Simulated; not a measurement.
Problem. Each is relaxed and computed with plane-wave PAW PBE. Which is the only metal?
A) InAs, rock salt
B) BaS, rock salt
C) LiCl, rock salt
D) PbSe, rock salt

Solution. A, InAs, rock salt. InAs: metal; PbSe: gap 0.43 eV (direct); LiCl: gap 6.26 eV; BaS: gap 2.23 eV (indirect). Not the usual ambient phase: InAs, rock salt. All cells were relaxed under the symmetry of their starts (and spin orders); stability against distortions was not tested throughout. Scalar-relativistic: spin–orbit coupling is off unless named, which matters more the heavier the elements.

Potentials: the later of the program's two PAW sets.
